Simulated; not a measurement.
Starting cell, LiTaO3 (LiNbO3 type, space group R3c):

```xyz
10
Lattice="2.5955 1.4985 4.6381 -2.5955 1.4985 4.6381 0.0000 -2.9970 4.6381" Properties=species:S:1:pos:R:3 pbc="T T T"
Li     0.0000     0.0000     9.8222
Li     0.0000     0.0000     2.8650
Ta     0.0000     0.0000    13.7462
Ta     0.0000     0.0000     6.7891
O     -0.6315     1.4570     8.1440
O      1.5775    -0.1817     8.1440
O     -0.9461    -1.2754     8.1440
O      1.0179     1.3169     5.8249
O      0.6315    -1.5400     5.8249
O     -1.6494     0.2231     5.8249
```

The atoms are displaced by Q × the pattern below (from a DFPT mode at Γ, largest move 1; Q in Å), at fixed cell.

```
atom       x       y       z
----  ------  ------  ------
Li1    0.000   0.000  -0.004
Li2    0.000   0.000   0.004
Ta3    0.000   0.000  -0.026
Ta4    0.000   0.000   0.026
O5     0.105   0.795   0.597
O6     0.636  -0.488   0.597
O7    -0.741  -0.307   0.597
O8     0.636   0.488  -0.597
O9     0.105  -0.795  -0.597
O10   -0.741   0.307  -0.597
```

These are PBE (plane waves to 420 eV, PAW, scalar-relativistic) values and carry that method's errors. k mesh 8×8×8 (Γ-centred), Fermi-Dirac smearing 0.05 eV. Energies are smeared free energies. Left out: 2 of 13 points, with atoms too close for the PAW data. LiTaO3 is run without spin polarisation. LiTaO3 was relaxed with its symmetry unable to fall. Spin-orbit coupling is left out, though Ta is heavy. The PAW data are the program's earlier set. ΔE is measured from the undisplaced structure.

```csv
Q (Å),ΔE (meV/cell)
-0.150,3205
-0.120,2031
-0.090,1134
-0.060,withheld
-0.030,125
0.000,0
0.030,125
0.060,withheld
0.090,1134
0.120,2031
0.150,3205
```

Task: Fit an even polynomial form (powers 2, 4) to the given rows and predict ΔE at Q = 0.060.

Result: Least squares on the 9 given rows: ΔE = (138600)·Q² + (171100)·Q⁴, in meV/cell with Q in Å; root-mean-square residual 0.2 meV/cell. At 0.060 the fit gives 501 meV/cell; the calculation gives 501 meV/cell, the same to the digits shown. The quadratic term alone would give 499 meV/cell.

(For displaced atoms, the force is minus the slope of the energy, and its curvature is a force constant, which sets phonon frequencies.)
